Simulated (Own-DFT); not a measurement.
# Same atoms, different arrangement: C16Si16, 32 atoms

All numbers below are calculated, not measured. The program, named Own-DFT, is a retired in-house plane-wave density functional code that no person has reviewed. Each row is one single-point run on a periodic cell that was not relaxed, without spin or spin-orbit coupling.

Settings of every run: PBE; PseudoDojo norm-conserving scalar-relativistic files; cutoff 42 hartree; 5 x 5 x 3 k mesh centred on Gamma; Fermi-Dirac smearing of 0.1 eV.

Known limits: forces on such cells passed a denser k mesh, each cell not checked; stress not checked against mesh or cutoff.

All cells hold the same atoms in the same cell, with vectors in Å (6.165, 0.000, 0.000); (-3.083, 5.339, 0.000); (0.000, 0.000, 10.068). Every atom was moved at random from its ideal site; u is the rms move along one axis. E is the free energy of the cell above the lowest run. The arrangements:

- A: 2H SiC
- B: 4H SiC

| arrangement | u (Å) | E (eV) | P (GPa) |
|---|---|---|---|
| A | 0.0273 | 0.000 | 3.69 |
| A | 0.0304 | 0.273 | 3.91 |
| A | 0.0322 | 0.331 | 3.98 |
| A | 0.0552 | 2.841 | 5.87 |
| A | 0.0571 | 3.340 | 6.38 |
| A | 0.0647 | 4.094 | 6.53 |
| B | 0.0291 | 0.006 | 3.83 |
| B | 0.0311 | 0.174 | 3.83 |
| B | 0.0338 | 0.265 | 3.86 |
| B | 0.0644 | 4.240 | 6.79 |
| B | 0.0644 | 4.123 | 7.22 |
| B | 0.0654 | 3.802 | 6.27 |

Question: once the cost of the random moves is taken out, how do the arrangements rank?

## Worked answer

Fit E = a + b u², with one b for all and one a for each arrangement, and with residuals divided by u², since the noise grows with the moves. Then b = 1227 eV/Å², the scatter at u = 0.04 Å is 0.09 eV, and against A:

- B: -0.15 ± 0.04 eV (lower)

These are energies of unrelaxed cells. Relaxing the atoms lowers the strained arrangements most, so the gaps would shrink and small ones could change sign.
